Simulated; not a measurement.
According to plane-wave PAW PBE, SiO2 in the cubic phase (Fd-3m; Si on 8a, O on 16c) relaxes to a = 7.461 Å. Si has 4 nearest neighbours from 1.62 Å (tetrahedral); O has 2 nearest neighbours from 1.62 Å (linear). Against the elements it lies at -2.75 eV/atom, with no fitted shifts.

It is gapped at this level: 5.37 eV (smallest direct gap 5.38 eV). The valence maximum lies on the Γ–L line, 92 % of the way from Γ and the conduction minimum at Γ. The screened hybrid HSE06 puts the gap at 7.08 eV. The electron mass is 0.58 mₑ (isotropic).

The bulk modulus is 145 GPa. The relaxed-ion elastic constants in GPa are C11 = 184, C12 = 126, C44 = 80.4. The elastic constants imply a Debye temperature near 681 K. Perturbation theory gives ε∞ = 2.08. Born charges are Si +3.50, O -1.75 e. The phonon dispersion is unstable, down to 86i cm⁻¹. Without the LO–TO term the highest mode at Γ lies at 1171 cm⁻¹. Bader charges are Si +3.32, O -1.66 e.

This is a known high-temperature phase of the composition, computed here at zero pressure and temperature. The cell was relaxed with PBE under the symmetry of its start. The references are the lowest solids computed at this level, not always the standard phases (solids in place of the gases).

Potentials: the later of the program's two PAW sets.
